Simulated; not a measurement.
GaAgSe$_{2}$:
```
CELL_PARAMETERS angstrom
     -2.95800     2.95800     5.55239
      2.95800    -2.95800     5.55239
      2.95800     2.95800    -5.55239
ATOMIC_POSITIONS crystal
  Ag 0.00000 0.00000 0.00000
  Ag 0.75000 0.25000 0.50000
  Ga 0.50000 0.50000 0.00000
  Ga 0.25000 0.75000 0.50000
  Se 0.37500 0.40011 0.52511
  Se 0.59989 0.12500 0.97489
  Se 0.87500 0.84989 0.47489
  Se 0.15011 0.62500 0.02511
```

Relaxed with PBEsol. Special points in fractions of this cell's reciprocal vectors: Γ (0.000, 0.000, 0.000); X (0.000, 0.000, 0.500); P (0.250, 0.250, 0.250); N (0.000, 0.500, 0.000); M (0.500, 0.500, -0.500); S (0.321, 0.679, -0.321); S0 (-0.321, 0.321, 0.321); R (-0.142, 0.142, 0.500); G (0.500, 0.500, -0.142).

List the band energies nearest the valence-band maximum at these points for the unnamed program at the PBEsol with spin–orbit coupling level (PAW).

In eV from the valence-band maximum; about four levels below and three above (degenerate sets whole), none deeper than 8.9 eV; points with the same levels are listed once.

```json
[
 {"k": "Γ", "below": "-0.19 -0.19 0.00 0.00", "above": "0.19 0.19 2.24 2.24"},
 {"k": "X", "below": "-0.57 -0.57 -0.57 -0.57", "above": "1.43 1.43 1.48 1.48"},
 {"k": "P", "below": "-0.80 -0.80 -0.79 -0.76", "above": "1.82 1.87 1.87"},
 {"k": "N", "below": "-1.04 -1.04 -0.52 -0.52", "above": "2.19 2.19 2.68 2.68"},
 {"k": "M", "below": "-1.00 -1.00 -1.00 -1.00", "above": "2.33 2.33 2.33 2.33"},
 {"k": "S", "below": "-0.81 -0.78 -0.46 -0.45", "above": "2.19 2.26 2.52 2.52"},
 {"k": "R", "below": "-0.75 -0.75 -0.73 -0.73", "above": "1.69 1.69 1.73 1.73"}
]
```

Space group I-42d (chalcopyrite). The PBEsol relaxation kept the symmetry of its start. No spin polarisation was allowed.

Potentials: the later of the program's two PAW sets.
